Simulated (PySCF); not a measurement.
## NiO (SMILES [O]=[Ni], multiplicity 3): properties at several levels of theory

**Molecular properties.** Dipole moment: 5.02 D (CAM-B3LYP/def2-TZVPD, PySCF) [1]. Dipole moment: 5.73 D (M06-2X/def2-TZVPD, PySCF) [1]. Dipole moment: 3.87 D (PBE/def2-TZVPD, PySCF) [1]. Dipole moment: 4.94 D (PBE0/def2-TZVPD, PySCF) [1]. Dipole moment: 4.32 D (r2SCAN/def2-TZVPD, PySCF) [1]. Mean static polarisability: 37.1 bohr³ (CAM-B3LYP/def2-TZVPD, PySCF) [1]. Mean static polarisability: 50.3 bohr³ (M06-2X/def2-TZVPD, PySCF) [1]. Mean static polarisability: 38.9 bohr³ (PBE/def2-TZVPD, PySCF) [1]. Mean static polarisability: 38.4 bohr³ (PBE0/def2-TZVPD, PySCF) [1]. Mean static polarisability: 40.1 bohr³ (r2SCAN/def2-TZVPD, PySCF) [1].

[1] gas phase, geometry PBE0-D3(BJ)/def2-TZVPD.

Read each number with its level of theory. The M06-2X run converged on a solution whose density isn't symmetric about the bond axis, unlike the other four. Its dipole moment and high polarisability belong to that broken-symmetry solution, so their distance from the other rows isn't the effect of the functional alone.
